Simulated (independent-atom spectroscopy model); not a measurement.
**Ce₃AlO: ion backscattering**

Material: Ce₃AlO, density 6.841 g/cm³ (from a DFT-relaxed cell). Simulated ion backscattering from a thin film (Rutherford cross sections with L'Ecuyer screening, mean atomic weights, no energy loss or resonances); ideal resolution, and atoms about as light as the ion give no peak.

Conditions: 2.3 MeV ⁴He ions, scattering angle 170°.

| energy (keV) | assignment | relative intensity | kinematic factor | cross section (b/sr) |
| --- | --- | --- | --- | --- |
| 834 | O | 0.56 | 0.3625 | 0.0560 |
| 1271 | Al | 1.6 | 0.5525 | 0.161 |
| 2053 | Ce | 100.0 | 0.8928 | 3.31 |

**Question.** How do the shares of the listed intensity compare with the atomic fractions?

**Answer.** Ce: 97.9 % of the intensity, 60.0 % of the atoms; Al: 1.6 % of the intensity, 20.0 % of the atoms; O: 0.6 % of the intensity, 20.0 % of the atoms. The Rutherford cross section grows roughly as Z².
